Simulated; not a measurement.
EuSn3 (Cu3Au type, space group No. 221), DFT-r²SCAN with PAW potentials, all energies at zero smearing, with the estimated change up to a 700 eV cutoff added, with one set of potentials and settings (totals compare only within such a set). Cell of 8 atoms (2 Eu, 6 Sn): -53796.039 eV.

```json
[
 {"element": "Eu", "reference phase": "P6_3/mmc, 2 atoms in the cell, ferromagnetic", "E (eV/atom)": "-8780.2119"},
 {"element": "Sn", "reference phase": "Fd-3m, 2 atoms in the cell", "E (eV/atom)": "-6038.6401"}
]
```

Formation energy per atom, worked out: (-53796.039 − 2×(-8780.2119) − 6×(-6038.6401))/8 = -0.472 eV/atom (-46 kJ per mol of atoms), at 0 K, without zero-point energy or fitted corrections.

Space group Pm-3m (Cu3Au type). The first step of the workflow began from a Materials Project structure, measured or hypothetical; the Crystallography Open Database copy checked does not list it. Whether it is the stable phase at ambient conditions was not checked. The cell was relaxed with r²SCAN under the symmetry of its start, as lowered by the spin order; its stability against distortions is not shown here. The final state is antiferromagnetic, chosen from 3 collinear starts compared on coarse meshes (ties went to the first, and starts can fall back to one state), not a proven ground state. The 4f shell is in the valence, and the state reached may lie above the lowest one. Other orbital occupations within this spin state were not tried. No Hubbard U is applied. The references are the lowest solids computed at this level, not always the standard phases. Spin–orbit coupling is left out wherever it is not named.

Potentials: the later of the program's two PAW sets.
